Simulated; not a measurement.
**Stability test of a Ca₂P cell**

These are results of an electronic-structure code, DFT PBE, scalar-relativistic, plane waves, PAW, not measurements. Plane waves to 420 eV, a k mesh through Γ of 8×8×6 on the computed 6-atom cell and Gaussian smearing (0.10 eV); no spin polarisation.

The cell below (6 atoms, P4/nmm (No. 129)) is relaxed within its symmetry. It is a trial structure, and others of Ca₂P can lie lower.

```yaml
crystal:
  lattice:
    - [4.43806, 0.00000, 0.00000]
    - [0.00000, 4.43806, 0.00000]
    - [0.00000, 0.00000, 7.79292]
  atoms:
    - { symbol: Ca, position: [0.00000, 0.00000, 0.00000] }
    - { symbol: Ca, position: [0.50000, 0.50000, 0.00000] }
    - { symbol: Ca, position: [0.00000, 0.50000, 0.36682] }
    - { symbol: Ca, position: [0.50000, 0.00000, 0.63318] }
    - { symbol: P, position: [0.00000, 0.50000, 0.74017] }
    - { symbol: P, position: [0.50000, 0.00000, 0.25983] }
```

For the test it was strained at random by about 1.5 %, the atoms were moved at random (σ = 0.05 Å), and all was relaxed without symmetry on a coarse k mesh with 0.1 eV smearing.

For metals, differences of a few meV/atom aren't resolved.

Does it come back?

It returns to P4/nmm (No. 129), within 1 meV/atom of the start's energy. So it is a local minimum, stable against the distortions that fit this cell and this draw; softer or longer ones aren't excluded.

Cost: 3 runs of about 4 core-minutes in all, on Arm Neoverse V2 (shared hosts).